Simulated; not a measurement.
## Ta2SnN: computed property card

Ta₂SnN:
```yaml
crystal:
  lattice:
    - [3.25955, 0.00000, 0.00000]
    - [-1.62977, 2.82285, 0.00000]
    - [0.00000, 0.00000, 13.44747]
  atoms:
    - { symbol: Sn, position: [0.33333, 0.66667, 0.75000] }
    - { symbol: Sn, position: [0.66667, 0.33333, 0.25000] }
    - { symbol: Ta, position: [0.33333, 0.66667, 0.08069] }
    - { symbol: Ta, position: [0.66667, 0.33333, 0.58069] }
    - { symbol: Ta, position: [0.66667, 0.33333, 0.91931] }
    - { symbol: Ta, position: [0.33333, 0.66667, 0.41931] }
    - { symbol: N, position: [0.00000, 0.00000, 0.00000] }
    - { symbol: N, position: [0.00000, 0.00000, 0.50000] }
```

Space group P6_3/mmc (No. 194); conventional cell a = 3.260 Å, b = 3.260 Å, c = 13.447 Å, α = 90.00°, β = 90.00°, γ = 120.00°.

Method: r²SCAN (plane waves, PAW). Structure relaxed to zero pressure with the same functional. Other levels are named where they apply.

Cell and energy:

* **Volume per atom**: 15.47 Å³
* **Density**: 13.28 g/cm³
* **Formation energy from the elements (no fitted shifts)**: -0.41 eV/atom

Electronic structure:

- Electronic character = metallic (no gap)
- Density of states at the Fermi level = 0.62 states/eV per atom (mean over ±0.08 eV)
- Gap with spin–orbit coupling = none (metallic)

Mechanics:

* **Bulk modulus (Birch–Murnaghan fit)**: 164 GPa
* **Pressure derivative B′**: 6.6 (this and the fitted bulk modulus are rough: on 3% expansion in volume, c drops from 13.45 to 13.27 Å while a grows, so the cell shape does not change smoothly along the curve)
* **Elastic constants (relaxed ions, GPa)**: C11 = 201, C12 = 161, C13 = 167, C33 = 288, C44 = 72.0
* **Mechanical stability**: stable (all eigenvalues of C positive)
* **Hill bulk and shear moduli**: 183 and 39.5 GPa
* **Young's modulus**: 111 GPa
* **Poisson's ratio**: 0.40
* **Debye temperature from the elastic constants**: 233 K

Charges:

- Bader charges: Sn -0.65, Ta +1.26, N -1.86 e

The start of the workflow was typed in or built on a structure type; neither database checked (COD, Materials Project) lists it. Whether it is the stable phase at ambient conditions was not checked. Symmetry was held in the r²SCAN relaxation; its stability against distortions is not shown here. The run is not spin-polarised. As this level gives no gap, shear constants depend on the k-mesh and smearing (Fermi–Dirac, 0.1 eV here). On the denser mesh and wider smearing of the elastic run this cell carries a stress of 0.3 GPa. The references are the lowest solids computed at this level, not always the standard phases (solids in place of the gases). Scalar-relativistic: spin–orbit coupling is off unless named, which matters more the heavier the elements.

Potentials: the earlier of the program's two PAW sets. The files were generated under PBE; for other functionals the program regenerates the frozen cores, and for LDA and PBEsol the local potential too.
